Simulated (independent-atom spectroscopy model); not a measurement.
Angle-resolved photoemission from 0.49 nm In on MgO

Simulated: angle-resolved photoelectron peak ratio of a uniform film on a substrate, with effective attenuation lengths from TPP-2M inelastic mean free paths (nominal band gaps) corrected for elastic scattering by the single-scattering albedo, Dirac-Hartree-Slater cross sections, magic-angle geometry in the dipole approximation. Angles are from the surface normal. Film In (7.2 g/cm³) on MgO (3.58 g/cm³), photon energy 9251.7 eV, peaks In 2p3/2 (film) and Mg 1s (substrate).

Attenuation lengths: 8.64 nm for the film peak in the film, 12.0 nm for the substrate peak in the film and 12.8 nm in the substrate.

The ratio is R = R∞·[1 − exp(−d/(L_f cos θ))]/exp(−d/(L_s cos θ)), with L_f and L_s the first two lengths and R∞ = 5.360 the ratio of the bulk signals, which holds the third.

```tsv
emission angle (°)	film/substrate ratio
0	0.308
10	0.313
20	0.328
30	0.356
40	0.403
45	0.438
50	0.482
55	0.542
```
